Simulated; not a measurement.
Relaxed HgSe (zinc blende):

```yaml
crystal:
  lattice:
    - [0.00000, 3.12999, 3.12999]
    - [3.12999, 0.00000, 3.12999]
    - [3.12999, 3.12999, 0.00000]
  atoms:
    - { symbol: Se, position: [0.75000, 0.75000, 0.75000] }
    - { symbol: Hg, position: [0.00000, 0.00000, 0.00000] }
```

In this cell atom 1 (Se, nearest neighbour Hg at 2.711 Å; its periodic images, 4.4 Å or more away, move with it) is moved by s along Cartesian [110], unit vector (0.707, 0.707, 0.000); all other atoms and the cell stay fixed.

Computed with PBE (plane waves to 420 eV, PAW, scalar-relativistic). k mesh 10×10×10 (Γ-centred), Fermi-Dirac smearing 0.05 eV. The energy includes the smearing's −TS. With partly filled bands, energies and forces of such displacements shift with the k mesh and the smearing. At this level the bands of HgSe touch or barely overlap. HgSe was relaxed with its symmetry unable to fall. Spin-orbit coupling is left out, though Hg is heavy. The relaxed volume of HgSe is well above the measured one; the method has no dispersion term. The zero of ΔE is the undisplaced structure.

**Question.** Give the computed ΔE (eV/cell) at s (Å) = -0.432, -0.324, -0.108, 0.216, 0.432, 0.540.

**Answer.** 
```json
[
 {"s (Å)": "-0.432", "ΔE (eV/cell)": "0.309"},
 {"s (Å)": "-0.324", "ΔE (eV/cell)": "0.157"},
 {"s (Å)": "-0.108", "ΔE (eV/cell)": "0.015"},
 {"s (Å)": "0.216", "ΔE (eV/cell)": "0.064"},
 {"s (Å)": "0.432", "ΔE (eV/cell)": "0.309"},
 {"s (Å)": "0.540", "ΔE (eV/cell)": "0.542"}
]
```

(A displaced cell: forces are minus the slopes of the energy, force constants its curvatures, and phonons follow from these.)
